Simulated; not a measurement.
CsKICl (P4/mmm) from a database structure, relaxed with r2SCAN, was run in a plane-wave code under altered settings. All numbers are computed, without spin polarisation but where a row says otherwise.

```
CELL_PARAMETERS angstrom
4.94717 0.00000 0.00000
0.00000 4.94717 0.00000
0.00000 0.00000 7.43476
ATOMIC_POSITIONS crystal
K 0.00000 0.00000 0.00000
Cs 0.50000 0.50000 0.50000
I 0.50000 0.50000 0.00000
Cl 0.00000 0.00000 0.50000
```

The base run's other keys:
```yaml
kpoints:
  mp_grid: { grid: [2, 2, 2] }
hamiltonian:
  xc: hse06
scf:
  occupations: { method: fixed }
  n_extra_bands: 5
```

It takes 10 iterations with 3549 plane waves at 420 eV and 6 k points, and leaves a mean stress of +0.39 GPa. The gap over this mesh is 5.141 eV. It ran on 4 threads of Arm Neoverse N1, on a shared host.

Outcomes, with energy and stress as changes against the base:
```
                                     setting    outcome  ΔF (meV/atom)  Δ mean stress (GPa)  gap on the mesh (eV)  iterations  wall time
                   hamiltonian.xc: cam_b3lyp  converged              –                 +0.1                 7.825          11       26 s
    PBE hybrid, exx coeff 0.4, omega 0.5 1/Å  converged              –                 -0.1                 4.888          11       21 s
PBE hybrid, exx coeff 0.35, omega 0.2078 1/Å  converged              –                 -0.1                 5.559          11       22 s
                            basis.xc_grid: 1  converged            0.0                  0.0                 5.141          10       20 s
```
A dash marks a value that wasn't obtained or can't be compared. Stress is positive in compression. The base took 20 s. The base's mesh is coarse for a hybrid, so its own values aren't converged.

- hamiltonian.xc: cam_b3lyp. The mean stress moves by +0.1 GPa and the gap on the mesh by +2.684 eV (to 7.825). It's another functional on the same cell, so totals aren't comparable.
- PBE hybrid, exx coeff 0.4, omega 0.5 1/Å. That is 40 % exact exchange, screened with ω = 0.5 1/Å, against HSE06's 25 % screened at 0.208 1/Å. The mean stress moves by -0.1 GPa and the gap on the mesh by -0.253 eV (to 4.888). Totals of different functionals aren't comparable.
- PBE hybrid, exx coeff 0.35, omega 0.2078 1/Å. That is 35 % exact exchange, screened with ω = 0.2078 1/Å, against HSE06's 25 % screened at 0.208 1/Å. The mean stress moves by -0.1 GPa and the gap on the mesh by +0.419 eV (to 5.559). Totals of different functionals aren't comparable. The program warns that on this mesh the truncation of the exchange isn't bounded, so part of the change can be an error of the mesh.

Within 1 meV an atom, 0.1 GPa and 0.005 eV of the base stay: basis.xc_grid: 1.

Spin-orbit coupling is left out, which matters wherever the heavy atoms make up the band edges.

The stress of a hybrid is loosely converged in these runs.

The meshes of the hybrids are coarse, so their gaps aren't converged to the digits shown.
